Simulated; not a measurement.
In the unnamed program at the PBE level (PAW), BaC$_{2}$S$_{2}$N$_{2}$ in the monoclinic phase (C2/c; Ba on 4e, C on 8f, S on 8f, N on 8f) relaxes to a = 10.716 Å, b = 6.857 Å, c = 8.715 Å, β = 92.1°. Its formation energy from the elements is -46 kJ/mol of atoms, with no fitted shifts.

It is gapped at this level: 3.93 eV (indirect). The electron mass is 1.2, 1.8, 2.6 mₑ (principal values). The hole mass is 1.4, 1.8, 15 mₑ (principal values).

An equation-of-state fit gives a bulk modulus of 16.1 GPa.

The workflow started from a Materials Project entry (that database holds measured and hypothetical structures alike); the Crystallography Open Database files this formula in space group No. 15, but the cells were not matched. Its standing as an ambient phase is unchecked. The PBE relaxation kept the symmetry of its start; whether a distortion lowers the energy is not shown. The references are the lowest solids computed at this level, not always the standard phases (solids in place of the gases). Spin–orbit coupling is left out wherever it is not named.

Potentials: the later of the program's two PAW sets.
